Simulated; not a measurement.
Input:

Input:
```yaml
crystal:
  lattice:
    - [-3.5282754366, 3.5866585003, 5.0236506856]
    - [3.5282754366, -3.5866585003, 5.0236506856]
    - [3.5282754366, 3.5866585003, -5.0236506856]
  atoms:
    - { symbol: Al, position: [0.0, 0.0, 0.5] }
    - { symbol: Al, position: [0.0, 0.5, 0.0] }
    - { symbol: Cu, position: [0.3822549411, 0.6322549411, 0.75] }
    - { symbol: Cu, position: [0.6177450589, 0.3677450589, 0.25] }
    - { symbol: Sn, position: [0.0, 0.0, 0.0] }
    - { symbol: Sn, position: [0.5, 0.0, 0.5] }
    - { symbol: S, position: [0.2403956056, 0.7365307179, 0.9961351123] }
    - { symbol: S, position: [0.7596043944, 0.2634692821, 0.0038648877] }
    - { symbol: S, position: [0.2403956056, 0.2442604933, 0.5038648877] }
    - { symbol: S, position: [0.7596043944, 0.7557395067, 0.4961351123] }
    - { symbol: S, position: [0.2294963724, 0.748803728, 0.4806926444] }
    - { symbol: S, position: [0.7705036276, 0.251196272, 0.5193073556] }
    - { symbol: S, position: [0.7681110835, 0.748803728, 0.0193073556] }
    - { symbol: S, position: [0.2318889165, 0.251196272, 0.9806926444] }
kpoints:
  mp_grid: { grid: [6, 6, 6] }
basis: { xc_grid: 2 }
hamiltonian:
  xc: lda
  pseudopotentials: { kind: paw }
scf:
  occupations: { method: gaussian, width: 0.01 }
relax:
  f_tol: 0.002
  max_steps: 60
  cell: { stress_tol: 0.015 }
output: { eigenvalues: true }
```

Output (shortened):

```
Pseudopotential: Al, paw, valence charge 3
Pseudopotential: Cu, paw, valence charge 19
Pseudopotential: Sn, paw, valence charge 14
Pseudopotential: S, paw, valence charge 6
Functional definition: SPW92
Crystal: 14 atoms, lattice volume = 254.292 Å³
Basis set: ecut = 420 eV, 4977 PW (Γ), exchange–correlation on 96×96×96 points (8 copies of the dense FFT grid, shifted against one another)
Bands: 74, of which v1, the nominal top of the filled ones, is band 60 counted from 1 (59 counted from 0)
Symmetry: 8 space group operations
Space group: Imma (ITA 74), of the structure as read, at distance tolerance 6.3e-5 Å
k-points: 46 of 216
SCF 1 converged in 7 iterations: F = -32862.295482 eV  dr2 = 7.41e-8
relax step   1: F+E_penalty+E_count = -32862.29548176 eV  Δ(F+E_penalty+E_count) = +0.000e0 eV  max|allowed force component| = 1.332e-2 eV/Å  Δτ_max = 0.0000 Å  P = +0.001 GPa  Ω = 254.292 Å³  (7 SCF iters, dr2 threshold 1.00e-7 eV, accepted)
Crystal: 14 atoms, lattice volume = 254.286 Å³
Basis set: ecut = 420 eV, 4969 PW (Γ), exchange–correlation on 96×96×96 points (8 copies of the dense FFT grid, shifted against one another)
SCF 2 converged in 6 iterations: F = -32862.295516 eV  dr2 = 6.08e-11
relax step   2: F+E_penalty+E_count = -32862.29551607 eV  Δ(F+E_penalty+E_count) = -3.431e-5 eV  max|allowed force component| = 1.044e-2 eV/Å  Δτ_max = 0.0007 Å  P = -0.001 GPa  Ω = 254.286 Å³  energy of the carried Pulay correction = +1.685e-6 eV  (6 SCF …
Crystal: 14 atoms, lattice volume = 254.267 Å³
SCF 3 converged in 6 iterations: F = -32862.295547 eV  dr2 = 1.57e-11
relax step   3: F+E_penalty+E_count = -32862.29554705 eV  Δ(F+E_penalty+E_count) = -3.097e-5 eV  max|allowed force component| = 5.599e-3 eV/Å  Δτ_max = 0.0007 Å  P = +0.002 GPa  Ω = 254.267 Å³  energy of the carried Pulay correction = +7.434e-6 eV  (6 SCF …
Crystal: 14 atoms, lattice volume = 254.274 Å³
SCF 4 converged in 6 iterations: F = -32862.295552 eV  dr2 = 1.67e-11
relax step   4: F+E_penalty+E_count = -32862.29555213 eV  Δ(F+E_penalty+E_count) = -5.084e-6 eV  max|allowed force component| = 1.590e-3 eV/Å  Δτ_max = 0.0009 Å  P = -0.002 GPa  Ω = 254.274 Å³  energy of the carried Pulay correction = +5.211e-6 eV  (6 SCF …
Crystal: 14 atoms, lattice volume = 254.274 Å³
SCF 5 converged in 8 iterations: F = -32862.295545 eV  dr2 = 8.43e-16
relax step   5: F+E_penalty+E_count = -32862.29554485 eV  Δ(F+E_penalty+E_count) = +7.278e-6 eV  max|allowed force component| = 1.589e-3 eV/Å  Δτ_max = 0.0000 Å  P = -0.002 GPa  Ω = 254.274 Å³  stress off target by 6.68e-3 GPa  SCF on the basis re-selected at …
SCF converged after 8 iterations
Stability not checked: this state was not tested for a lower state beside it, because too few of the mixer's solves of this state at the end of the SCF gave a …
Free energy (F): -32862.295545 eV
Harris-Foulkes:  -32862.295545 eV  (|F-HF|=7.28e-12)
Internal energy: -32862.295545 eV  (E = F + TS)
E sigma→0 (E₀):  -32862.295545 eV
Fermi energy:    8.532865 eV
--- Per-component energies (eV) ---
  E_band       = -1129.501458
  E_kinetic    = 1898.871613
  E_local      = -15182.756834  (includes V_loc(G=0)·N_el)
  E_nonlocal   = 1001.524138
  E_hartree    = 7022.652383
  E_xc         = -1788.690767
  E_vxc        = -1194.865439  (∫ρ·V_xc dr)
  E_paw        = -16632.104230  (= ΣΔE_a)
  E_vpaw       = -1697.580120  (= ΣTr[D̂ρ^β])
  E_aug_tail   = 0.000421  (compensation charges beyond the density's cutoff)
  E_ewald      = -9184.878399
  E_core_change = 3.086130  (= ΣΔE_core)
  E_smearing   =  0.000000  (= −TS)
  E_closure    = 0.000000  (closes the sum)
  Σ components = -32862.295545   (vs F -32862.295545, Δ=0.00e0)
--- Forces (eV/Å), atoms counted from 1 ---
  atom   1  Al     0.00000000     0.00000000     0.00000000
  atom   2  Al     0.00000000     0.00000000     0.00000000
  atom   3  Cu     0.00000000     0.00000000     0.00158878
  atom   4  Cu     0.00000000     0.00000000    -0.00158878
  atom   5  Sn     0.00000000     0.00000000     0.00000000
  atom   6  Sn     0.00000000     0.00000000     0.00000000
  atom   7  S     -0.00016695     0.00000000    -0.00040198
  atom   8  S      0.00016695     0.00000000     0.00040198
  atom   9  S      0.00016695     0.00000000    -0.00040198
  atom  10  S     -0.00016695     0.00000000     0.00040198
  atom  11  S      0.00000000    -0.00081124     0.00013137
  atom  12  S      0.00000000     0.00081124    -0.00013137
  atom  13  S      0.00000000     0.00081124     0.00013137
  atom  14  S      0.00000000    -0.00081124    -0.00013137
  max |Σ_I F_I| component: 4.34e-19 eV/Å
--- Stress (GPa, compression-positive) ---
       -0.006681       0.000000       0.000000
        0.000000       0.000758       0.000000
        0.000000       0.000000       0.001087
  P = ⅓ Tr σ = -0.0016 GPa (-0.016 kbar)
--- Band table (eV; the first three rows and the last of 46) ---
  k-point 0: bands = ["-102.6620", "-102.6620", "-60.5212", "-60.5212", "-60.5055", "-60.5055", "-60.4617", "-60.4617", "-13.3667", "-13.3420", "-13.2819", "-13.2767", "-13.2499", "-13.2185", "-13.1986", "-13.1926", "-13.1862", "-13.1777", "-6.5531", …
  k-point 1: bands = ["-102.6620", "-102.6620", "-60.5212", "-60.5212", "-60.5055", "-60.5055", "-60.4617", "-60.4617", "-13.3608", "-13.3364", "-13.2844", "-13.2829", "-13.2473", "-13.2165", "-13.2019", "-13.1922", "-13.1867", "-13.1821", "-6.4484", …
  k-point 2: bands = ["-102.6620", "-102.6620", "-60.5212", "-60.5212", "-60.5055", "-60.5055", "-60.4617", "-60.4617", "-13.3446", "-13.3222", "-13.2995", "-13.2922", "-13.2394", "-13.2120", "-13.2108", "-13.1921", "-13.1911", "-13.1879", "-6.1466", …
  k-point 45: bands = ["-102.6620", "-102.6620", "-60.5212", "-60.5212", "-60.5055", "-60.5055", "-60.4617", "-60.4617", "-13.3664", "-13.3419", "-13.2821", "-13.2768", "-13.2500", "-13.2185", "-13.1986", "-13.1921", "-13.1866", "-13.1778", "-5.8405", …
--- Relaxed structure (4 steps of the walk, 4 accepted, 1 SCFs on fresh bases) ---
  F+E_penalty+E_count = -32862.29554485 eV   max|allowed force component| = 1.589e-3 eV/Å   (the final SCF, on the basis selected at the relaxed cell)
  cell:  # Å, volume = 254.2741 Å³
    - [-3.527778073979773, 3.5866600614080735, 5.024012405233493]
    - [3.527778073979773, -3.5866600614080735, 5.024012405233493]
    - [3.527778073979773, 3.5866600614080735, -5.024012405233493]
  atoms:
    - { symbol: Al, position: [2.7755575615628914e-17, 2.7755575615628914e-17, 0.5] }
    - { symbol: Al, position: [-2.7755575615628914e-17, 0.5, 0.0] }
    - { symbol: Cu, position: [0.3824857668286508, 0.6324857668286508, 0.75] }
    - { symbol: Cu, position: [0.617514233171349, 0.3675142331713491, 0.24999999999999997] }
    - { symbol: Sn, position: [0.0, 0.0, 0.0] }
    - { symbol: Sn, position: [0.5, 0.0, 0.5] }
    - { symbol: S, position: [0.24046878476307104, 0.7366435192798652, 0.9961747345167941] }
    - { symbol: S, position: [0.7595312152369289, 0.26335648072013496, 0.003825265483206053] }
    - { symbol: S, position: [0.24046878476307104, 0.24429405024627704, 0.503825265483206] }
    - { symbol: S, position: [0.7595312152369289, 0.7557059497537228, 0.496174734516794] }
    - { symbol: S, position: [0.22953259353429908, 0.7487635389126772, 0.4807690546216218] }
    - { symbol: S, position: [0.7704674064657007, 0.2512364610873226, 0.5192309453783781] }
    - { symbol: S, position: [0.7679944842910554, 0.7487635389126772, 0.019230945378378213] }
    - { symbol: S, position: [0.2320055157089446, 0.25123646108732267, 0.9807690546216218] }
```

Cost: about 5 core-minutes (a rough figure) on shared cores.

The first step of the workflow began from a Materials Project structure, measured or hypothetical; the Crystallography Open Database copy checked does not list it. Whether it is the stable phase at ambient conditions was not checked. Symmetry was held in the LDA relaxation; whether a distortion lowers the energy is not shown. No spin polarisation was allowed. Scalar-relativistic: spin–orbit coupling is off unless named, which matters more the heavier the elements.

Potentials: the later of the program's two PAW sets.

The program is a plane-wave DFT code.
